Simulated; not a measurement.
# Computed properties of EuZn

EuZn:
```cif
data_Eu2Zn2
_chemical_formula_sum 'Eu2 Zn2'
_space_group_name_H-M_alt 'P 1'
_space_group_IT_number 1
_cell_length_a 3.72343
_cell_length_b 3.72343
_cell_length_c 7.45366
_cell_angle_alpha 90.000
_cell_angle_beta 90.000
_cell_angle_gamma 90.000
loop_
_space_group_symop_operation_xyz
  'x, y, z'
loop_
_atom_site_label
_atom_site_type_symbol
_atom_site_fract_x
_atom_site_fract_y
_atom_site_fract_z
_atom_site_occupancy
Eu1 Eu 0.00000 0.00000 0.00000 1
Zn1 Zn 0.50000 0.50000 0.25000 1
Eu2 Eu 0.00000 0.00000 0.50000 1
Zn2 Zn 0.50000 0.50000 0.75000 1
```
The run is spin-polarised; directions of the spins, atom by atom: ↑ 0 ↓ 0.

Space group Pm-3m (No. 221), CsCl type; conventional cell a = b = c = 3.7246 Å, α = β = γ = 90.00°.

Method: DFT-r²SCAN with PAW potentials. Structure relaxed to zero pressure with the same functional. Other levels are named where they apply.

Cell and energy:

Volume per atom: 25.83 Å³
Density: 6.99 g/cm³
Formation energy from the elements (no fitted shifts): -0.27 eV/atom

Electronic structure:

- Electronic character: metallic (no gap)
- Density of states at the Fermi level: 0.77 states/eV per atom (mean over ±0.08 eV)

Magnetism:

- Magnetic order: antiferromagnetic
- Net moment: 0.00 μB per atom

Mechanics:

- Bulk modulus (Birch–Murnaghan fit) = 36.3 GPa
- Pressure derivative B′ = 4.4

Charges:

Bader charges: Eu +1.09, Zn -1.09 e

The workflow started from a Materials Project entry (that database holds measured and hypothetical structures alike); the Crystallography Open Database files this formula in space group No. 221, but the cells were not matched. Whether it is the stable phase at ambient conditions was not checked. The cell was relaxed with r²SCAN under the symmetry of its start, as lowered by the spin order; its stability against distortions is not shown here. Spin order of the final state: antiferromagnetic, chosen from 3 collinear starts compared on coarse meshes (ties went to the first, and starts can fall back to one state), not a proven ground state. Caveat: open 4f shells can settle in a state that is not the lowest. Other orbital occupations within this spin state were not tried. No Hubbard U is applied. Point labels and valley counts follow the cell and symmetry of the run, lower than the named group. The references are the lowest solids computed at this level, not always the standard phases. Spin–orbit coupling is left out wherever it is not named.

Potentials: the later of the program's two PAW sets.
